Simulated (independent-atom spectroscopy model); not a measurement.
**Be: electron backscattering and penetration**

Material: Be, density 1.85 g/cm³ (nominal value). Simulated by single-scattering Monte Carlo in a thick homogeneous target (6000 tracks per energy, so values carry statistical noise): Dirac partial-wave elastic cross sections of free atoms and continuous slowing down by the Joy-Luo formula, without straggling or secondary electrons. Tracks are followed down to 3 % of the beam energy or 100 eV, whichever is larger.

Beam tilt 0° from the normal.

| beam (keV) | backscatter coefficient | mean exit energy / beam energy | depth holding 99 % of tracks (nm) | median deposition depth (nm) | radius holding 90 % of exits (nm) |
| --- | --- | --- | --- | --- | --- |
| 3 | 0.03 | 0.60 | 180 | 89 | 110 |
| 15 | 0.02 | 0.57 | 3000 | 1600 | 2000 |
| 20 | 0.02 | 0.59 | 4900 | 2600 | 2900 |

Run: 0.82 s of CPU time on 1 thread of Intel(R) Xeon(R) Processor @ 2.60GHz (shared host), peak memory 0.87 GiB.
